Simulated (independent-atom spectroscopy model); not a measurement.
**SiB₂Mo₅: microprobe k-ratios**

Material: SiB₂Mo₅, density 8.812 g/cm³ (from a cell in the Crystallography Open Database). k-ratios are calculated against notional pure-element standards by Monte Carlo with 8000 tracks; absorption is included, secondary fluorescence is not, and H to Be give no line. Absorption of lines under 1 keV comes from tables that are poor there, so their k-ratios are uncertain by tens of per cent; lines near an edge of the matrix are ill-defined too.

Input settings:

```yaml
task: "epma"
elements: ["Si", "B", "Mo"]
counts: [1, 2, 5]
density: 8.812   # g/cm^3
beam_energy: 10.0   # keV
take_off_angle: 40   # deg
```

Beam 10 keV at normal incidence, take-off angle 40°.

```
 line  mass share (%)  k-ratio  k / mass fraction  escaping fraction  mean depth (nm)
Si Kα             5.3   0.0581               1.10               0.85               98
 B Kα             4.1   0.0417               1.02               0.38              110
Mo Lα            90.6    0.866               0.96               0.91               93
```

Run: 0.58 s of CPU time on 1 thread of Intel(R) Xeon(R) Processor @ 2.60GHz (shared host), peak memory 0.87 GiB. The time includes the standards where they had not yet been cached.
